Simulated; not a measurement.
BeF$_{2}$:
```yaml
crystal:
  lattice:
    - [4.68159, 0.00000, 0.00000]
    - [-2.34080, 4.05438, 0.00000]
    - [0.00000, 0.00000, 5.14045]
  atoms:
    - { symbol: Be, position: [0.46306, 0.00000, 0.33333] }
    - { symbol: Be, position: [0.00000, 0.46306, 0.66667] }
    - { symbol: Be, position: [0.53694, 0.53694, 0.00000] }
    - { symbol: F, position: [0.41264, 0.27874, 0.22263] }
    - { symbol: F, position: [0.72126, 0.13391, 0.55597] }
    - { symbol: F, position: [0.86609, 0.58736, 0.88930] }
    - { symbol: F, position: [0.27874, 0.41264, 0.77737] }
    - { symbol: F, position: [0.13391, 0.72126, 0.44403] }
    - { symbol: F, position: [0.58736, 0.86609, 0.11070] }
```

Relaxed with r²SCAN. Independent-particle spectrum: no excitons, no local fields, no scissors shift; 0.1 eV broadening; ε₁ of the summed bands alone.

**Question.** Tabulate the dielectric function from DFT-r²SCAN with PAW potentials.

**Answer.** 

```
E (eV)  ε₁ xx  ε₂ xx  ε₁ zz  ε₂ zz
------  -----  -----  -----  -----
0.0      1.59   0.00   1.59   0.00
0.5      1.59   0.00   1.59   0.00
1.0      1.59   0.00   1.59   0.00
1.5      1.59   0.00   1.59   0.00
2.0      1.60   0.00   1.60   0.00
2.5      1.60   0.00   1.60   0.00
3.0      1.61   0.00   1.61   0.00
3.5      1.62   0.00   1.62   0.00
4.0      1.63   0.00   1.63   0.00
4.5      1.64   0.00   1.64   0.00
5.0      1.65   0.00   1.65   0.00
5.5      1.67   0.00   1.67   0.00
6.0      1.69   0.00   1.69   0.00
6.5      1.71   0.00   1.71   0.00
7.0      1.73   0.00   1.73   0.00
7.5      1.76   0.00   1.76   0.00
8.0      1.80   0.00   1.80   0.00
8.5      1.85   0.00   1.85   0.00
9.0      1.91   0.00   1.92   0.00
9.5      2.01   0.00   2.02   0.00
10.0     2.25   0.09   2.27   0.10
10.5     2.22   0.34   2.22   0.36
11.0     2.16   0.46   2.15   0.47
11.5     2.11   0.54   2.11   0.54
12.0     2.08   0.60   2.08   0.60
```

**Question.** From ε at 10.5 eV (xx: 2.22 + 0.34i), find n, k, the normal reflectivity and the absorption coefficient.

**Answer.** n = 1.49, k = 0.114, R = 4 %, α = 2kE/ħc = 120000 cm⁻¹.

With all bands, ε∞ without local fields is 1.82 (xx = yy), 1.82 (zz). DFPT, with local fields, gives 1.80 (xx = yy), 1.81 (zz).

Space group P3_121. The workflow started from a Materials Project entry (that database holds measured and hypothetical structures alike); the Crystallography Open Database files this formula in space group No. 152, but the cells were not matched. Whether it is the stable phase at ambient conditions was not checked. The cell was relaxed with r²SCAN under the symmetry of its start; its stability against distortions is not shown here.

Potentials: the earlier of the program's two PAW sets. The files were generated under PBE; for other functionals the program regenerates the frozen cores, and for LDA and PBEsol the local potential too.
